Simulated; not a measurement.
Relaxed-ion elastic tensor of Sc$_{2}$Si$_{2}$O$_{7}$ in space group C2/m (No. 12; Pearson symbol mS22) in GPa (Voigt order), plane-wave PAW PBEsol; density 3.40 g/cm³, 11.45 Å³ per atom.

```csv
,1,2,3,4,5,6
1,295,111,127,0.0,-3.2,0.0
2,111,226,136,0.0,31.8,0.0
3,127,136,256,0.0,11.4,0.0
4,0.0,0.0,0.0,94.1,0.0,15.1
5,-3.2,31.8,11.4,0.0,87.6,0.0
6,0.0,0.0,0.0,15.1,0.0,63.5
```

Problem. Is the crystal mechanically stable?

Solution. Yes: the smallest eigenvalue of C is 57.3 GPa.

Problem. Work out the Voigt, Reuss and Hill averages.

Solution. K_V = 169, K_R = 165, K_H = 167; G_V = 76.0, G_R = 69.5, G_H = 72.8 GPa.

Problem. Give Young's modulus, Poisson's ratio, Pugh's ratio and the universal anisotropy index.

Solution. E = 9KG/(3K + G) = 191 GPa; ν = 0.31; K/G = 2.29 (ductile by the Pugh limit of 1.75); A_U = 5G_V/G_R + K_V/K_R − 6 = 0.49.

Problem. Estimate the sound speeds and the Debye temperature.

Solution. v_l = √((K + 4G/3)/ρ) = 8810 m/s, v_t = √(G/ρ) = 4630 m/s, mean 5170 m/s; Θ = (h/k)(3n/4πV)^(1/3) v_m = 683 K.

Problem. Solve the Christoffel equation for the three sound speeds along x, y, z.

Solution. Eigenvalues of C_ijkl n_j n_l equal ρv². In km/s, slowest first: x 4.32, 5.07, 9.32; y 4.11, 5.43, 8.15; z 5.05, 5.26, 8.69.

Problem. How much does each axis shrink under pressure?

Solution. Linear compressibilities β_i = Σ_j S_ij (j = 1 to 3): x 1.6, y 2.8, z 1.7 per TPa.

The workflow started from a Materials Project entry (that database holds measured and hypothetical structures alike); the Crystallography Open Database files this formula in space group No. 12, but the cells were not matched. Whether it is the stable phase at ambient conditions was not checked. The PBEsol relaxation kept the symmetry of its start; its stability against distortions is not shown here. No spin polarisation was allowed.

Potentials: the later of the program's two PAW sets.
